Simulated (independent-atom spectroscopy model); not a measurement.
Calculated thin-foil intensities (RBEB ionisation, xraylib yields and rates) for an ideal detector. Only a fixed set of main lines is modelled (Kα, Kβ; from Sc Lℓ, Lη, Lα, Lβ1-4,6,15, Lγ1-3; from Gd Mα and Mβ, which are rough), and Siegbahn partners within 80 eV are merged at their weighted mean. Lines under 0.5 % are left out. Conditions: 100 keV beam, spectrum up to 20 keV.

Q: Every element of the compound shows at least one peak. Which elements are present, and in what ratio?

```
energy (keV)  relative intensity
       0.525               100.0
       2.307                43.2
       2.464                 2.7
       3.045                 1.6
       3.272                0.53
       3.443                44.0
       3.663                18.5
       3.734                 7.7
       3.905                 5.2
       4.132                 2.2
       4.376                 1.5
```

In this model the signal per atom, relative to the largest, is 0.569 for the peak at 0.525, 0.983 for the peak at 2.307, 1.00 for the peak at 3.443.

A: SnSO₄. Assignments: 0.525 O Kα1,2, 2.307 S Kα1,2, 2.464 S Kβ1,3, 3.045 Sn Lℓ, 3.272 Sn Lη, 3.443 Sn Lα1,2, 3.663 Sn Lβ1, 3.734 Sn Lβ3,4, 3.905 Sn Lβ2,15, 4.132 Sn Lγ1, 4.376 Sn Lγ2,3. Intensity over signal per atom gives O 100.0/0.569 ≈ 180, S 43.2/0.983 ≈ 44, Sn 44.0/1.00 ≈ 44, in the ratio 4 : 1 : 1.
